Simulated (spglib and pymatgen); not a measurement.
# RbHO structure problem

An unreduced description of a crystal follows.

```yaml
crystal:
  lattice:
    - [-6.81186, -1.90001, 3.86989]
    - [0.88084, 1.39679, -3.83167]
    - [0.32356, -3.91637, -1.35328]
  atoms:
    - { symbol: H, position: [0.99364, 0.89745, 0.92930] }
    - { symbol: H, position: [0.83834, 0.69785, 0.42930] }
    - { symbol: O, position: [0.68588, 0.39658, 0.42930] }
    - { symbol: O, position: [0.14610, 0.19872, 0.92930] }
    - { symbol: Rb, position: [0.62771, 0.83603, 0.92930] }
    - { symbol: Rb, position: [0.20427, 0.75927, 0.42930] }
```

**Question.** Determine the space group and list the independent atoms.

**Answer.** Monoclinic, point group 2/m, Pearson symbol mP6; the primitive cell holds 6 atoms. Sites, in one of the equivalent choices of origin:

Space group P2₁/m (No. 11); a = 4.1724 Å, b = 4.1562 Å, c = 5.9525 Å, α = γ = 90.00°, β = 104.16°

| atom | site | symmetry | x | y | z |
|---|---|---|---|---|---|
| Rb | 2e | m | 0.1733 | 0.2500 | 0.2883 |
| H | 2e | m | 0.5222 | 0.7500 | 0.0776 |
| O | 2e | m | 0.3290 | 0.2500 | 0.7699 |

The structure is the DFT-relaxed one (GGA, GGA+U or r2SCAN) of Materials Project entry mp-643043. Worked out with spglib and pymatgen to 0.01 Å.
